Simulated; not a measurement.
Al3GaAs4 in space group P-4m2 (No. 115; Pearson symbol tP8) under volume change, PBEsol (plane waves, PAW), shape and atoms relaxed at each volume.

```json
[
 {"V (Å³/atom)": "20.748", "E − E(relaxed) (meV/atom)": "[?]", "P (GPa)": "[?]", "gap on the k-mesh (eV)": "[?]"},
 {"V (Å³/atom)": "21.432", "E − E(relaxed) (meV/atom)": "20.4", "P (GPa)": "5.06", "gap on the k-mesh (eV)": "1.24"},
 {"V (Å³/atom)": "22.116", "E − E(relaxed) (meV/atom)": "4.8", "P (GPa)": "2.33", "gap on the k-mesh (eV)": "1.29"},
 {"V (Å³/atom)": "22.800", "E − E(relaxed) (meV/atom)": "0.0", "P (GPa)": "0.00", "gap on the k-mesh (eV)": "1.35"},
 {"V (Å³/atom)": "23.484", "E − E(relaxed) (meV/atom)": "[?]", "P (GPa)": "[?]", "gap on the k-mesh (eV)": "[?]"},
 {"V (Å³/atom)": "24.168", "E − E(relaxed) (meV/atom)": "16.5", "P (GPa)": "-3.67", "gap on the k-mesh (eV)": "1.02"},
 {"V (Å³/atom)": "24.852", "E − E(relaxed) (meV/atom)": "35.3", "P (GPa)": "-5.09", "gap on the k-mesh (eV)": "0.84"}
]
```

Problem. Some entries are withheld; supply them.

Solution. 
- 20.748, E − E(relaxed) (meV/atom): 48.7
- 20.748, P (GPa): 8.27
- 20.748, gap on the k-mesh (eV): 1.18
- 23.484, E − E(relaxed) (meV/atom): 4.3
- 23.484, P (GPa): -1.98
- 23.484, gap on the k-mesh (eV): 1.21

Problem. What does a third-order Birch–Murnaghan fit give for V₀, B₀ and B′?

Solution. V₀ = 22.80 Å³/atom, B₀ = 71.4 GPa, B′ = 4.4.

The start of the workflow was typed in or built on a structure type; neither database checked (COD, Materials Project) lists it. Its standing as an ambient phase is unchecked. The PBEsol relaxation kept the symmetry of its start; its stability against distortions is not shown here. Scalar-relativistic: spin–orbit coupling is off unless named, which matters more the heavier the elements.

Potentials: the earlier of the program's two PAW sets. The files were generated under PBE; for other functionals the program regenerates the frozen cores, and for LDA and PBEsol the local potential too.
